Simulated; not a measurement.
Input:

AlNi:
```
AlNi
1.0
    0.00000     2.39959     2.39959
    2.39959     0.00000     2.39959
    2.39959     2.39959     0.00000
Ni Al
1 1
Direct
  0.00000   0.00000   0.00000
  0.50000   0.50000   0.50000
```

This is the PBEsol-relaxed structure.

Question: All from PBEsol (plane waves, PAW), unless another level is named. Give the bulk modulus (Birch–Murnaghan fit).

Answer: 121 GPa.

Question: And the highest zone-centre frequency?

Answer: 286 cm⁻¹.

Space group Fm-3m (rock salt). The start of the workflow was typed in or built on a structure type; neither database checked (COD, Materials Project) lists it. It is not the phase usual at ambient conditions (space group No. 221). Symmetry was held in the PBEsol relaxation. At this level the phase is mechanically unstable. The workflow began spin-polarised and lost its moments. As this level gives no gap, phonon frequencies hold no LO–TO term and depend on the k-mesh and smearing (Fermi–Dirac, 0.1 eV here).

Potentials: the earlier of the program's two PAW sets. The files were generated under PBE; for other functionals the program regenerates the frozen cores, and for LDA and PBEsol the local potential too.
